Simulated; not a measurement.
The relaxed structure here is a generated cell of TiS2: the first start was made by placing the elements on the sites of a structure type, and the end was not matched to a known phase here, so it may be hypothetical. Known forms of TiS2 include space group No. 164.

The end point of a relaxation of TiS2. Space group Pm (No. 6). Calculation: PBEsol (plane waves to 420 eV, PAW, scalar-relativistic).

```xyz
6
Lattice="5.8894 0.0000 0.0000 0.0000 3.2168 0.0000 -1.3227 0.0000 5.9738" Properties=species:S:1:pos:R:3 pbc="T T T"
Ti     3.7142     0.0000     5.8378
S      0.7704     1.6084     2.8255
S      3.8194     1.6084     1.1306
S      3.1720     0.0000     3.7706
Ti     1.8995     0.0000     1.5718
S     -0.3369     1.6084     5.7721
```

| Item | Result |
|---|---|
| Volume per atom | 18.86 Å³ |
| Band gap | zero (metallic) |
| Density of states at the Fermi level | about 0.37 states/eV/atom (0.05 eV Fermi–Dirac broadening, 8×14×8 k-mesh) |
| Shortest distances | S–Ti 2.14 Å; S–S 3.03 Å; Ti–Ti 3.22 Å |
| k-mesh | 8×14×8 |

Band energies at high-symmetry points (eV from the Fermi level; labels of this space group; no spin-orbit coupling), from −5 eV up to 1.7 eV:

| point | energies |
|---|---|
| Γ | -4.97 -4.54 -3.90 -2.70 -2.67 -2.01 -1.68 -1.46 -1.41 -0.49 -0.35 0.35 0.83 0.94 1.51 |
| Z | -4.96 -4.49 -4.18 -3.71 -3.21 -3.11 -1.98 -1.72 -1.30 -0.42 -0.17 1.00 1.64 |
| D | -4.98 -4.97 -4.35 -4.20 -3.73 -2.93 -2.78 -2.33 -1.93 -1.57 0.15 0.35 1.37 1.51 |
| B | -4.56 -4.35 -3.27 -2.77 -2.69 -2.25 -2.16 -2.08 -1.50 -0.89 -0.03 0.09 0.81 0.87 1.45 |
| A | -4.91 -4.67 -4.50 -3.50 -2.81 -2.76 -2.66 -2.01 -1.59 -1.53 -0.89 -0.10 0.08 0.65 1.28 1.37 |
| E | -4.48 -4.48 -3.16 -3.04 -2.54 -2.19 -1.59 -1.54 -0.95 -0.01 0.85 1.39 |
| C2 | -4.88 -4.27 -4.17 -3.73 -3.50 -3.06 -2.61 -1.63 -1.24 0.15 0.43 1.15 1.21 1.53 |
| Y2 | -4.10 -3.63 -2.72 -2.71 -2.48 -2.04 -1.47 -0.99 -0.69 -0.40 0.30 0.67 1.35 |

No spin polarisation in the result.

The run could not lose the symmetry of its start: the end is stationary, and may be a saddle point rather than a minimum.

It was reached from a disturbed copy of a P-3m1 (No. 164) cell (CdI2 type), against which it lies +0.34 eV/atom.
